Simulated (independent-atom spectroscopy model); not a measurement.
**Angle-resolved photoemission from 1.4 nm Ni on MgO**

Simulated: angle-resolved photoelectron peak ratio of a uniform film on a substrate, with effective attenuation lengths from TPP-2M inelastic mean free paths (nominal band gaps) corrected for elastic scattering by the single-scattering albedo, Dirac-Hartree-Slater cross sections, magic-angle geometry in the dipole approximation. Angles are from the surface normal. Film Ni (7.89 g/cm³) on MgO (3.58 g/cm³), photon energy 1486.7 eV, peaks Ni 2p3/2 (film) and Mg 1s (substrate).

Attenuation lengths: 0.876 nm for the film peak in the film, 0.378 nm for the substrate peak in the film and 0.545 nm in the substrate.

The ratio is R = R∞·[1 − exp(−d/(L_f cos θ))]/exp(−d/(L_s cos θ)), with L_f and L_s the first two lengths and R∞ = 3.011 the ratio of the bulk signals, which holds the third.

```
emission angle (°)  film/substrate ratio
                 0                  97.5
                10                   104
                20                   127
                30                   182
```
